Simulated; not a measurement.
**Is this BeBr₃F₄ stable against decomposition?**

Theory: DFT PBE, scalar-relativistic, plane waves, PAW. All cells share a 420 eV cutoff and Γ-centred k meshes spaced about 0.3 Å⁻¹ or finer (0.25 for metals, 2π included). No spin polarisation.

Energies over the elements count from the elements' standard structures at the same level (F₂ as a molecule), with no fitted energy shifts. The references include crystalline Br.

All energies are static (0 K, no zero-point motion). Weakly bound directions are ill-defined at this level, which has no dispersion term (BeBr3F4 Pm, BrF3 Cmc2_1). In BeBr3F4 Pm an odd number of electrons in the primitive cell allows no gap without spin; a larger cell or a magnetic state could open one. The reference form of Br is held partly by dispersion forces, which this level lacks.

The competitors are the elements and 4 reference phases of this chemical system (from databases or known types: BeBr2, BeF2, BrF3, BrF5), relaxed at the same level; other known phases may be missing.

The candidate was reached from: Fe3NiP4 type (Pm).

```cif
data_structure
_symmetry_space_group_name_H-M 'Pm'
_symmetry_Int_Tables_number 6
_cell_length_a 6.4600
_cell_length_b 3.0173
_cell_length_c 9.7286
_cell_angle_alpha 90.000
_cell_angle_beta 98.992
_cell_angle_gamma 90.000
_cell_volume 187.30
loop_
_atom_site_label
_atom_site_type_symbol
_atom_site_symmetry_multiplicity
_atom_site_Wyckoff_symbol
_atom_site_fract_x
_atom_site_fract_y
_atom_site_fract_z
_atom_site_occupancy
Be1 Be 1 b 0.46850 0.50000 0.84906 1
Br1 Br 1 b 0.94184 0.50000 0.75135 1
Br2 Br 1 a 0.43564 0.00000 0.34387 1
Br3 Br 1 a 0.08571 0.00000 0.17926 1
F1 F 1 b 0.63365 0.50000 0.74380 1
F2 F 1 b 0.25165 0.50000 0.74790 1
F3 F 1 a 0.48843 0.00000 0.91843 1
F4 F 1 a 0.69457 0.00000 0.46632 1
```

Problem. Is it stable, and against what?

Solution. Not stable. Its formation energy is -1.336 eV/atom. The lowest competing mixture at this composition is this:

| phase | space group | source | share of atoms | ΔE_f (eV/atom) |
| --- | --- | --- | --- | --- |
| Br | - | element | 0.2917 | 0.000 |
| BeF2 | P3_121 (No. 152) | Materials Project | 0.3750 | -3.252 |
| BrF3 | Cmc2_1 (No. 36) | Materials Project | 0.3333 | -0.911 |

The mixture lies at -1.523 eV/atom, and the candidate lies 187 meV/atom above it. It is metastable at best. Phonons aren't part of this comparison. It holds Br–Br pairs (shortest 2.56 Å).
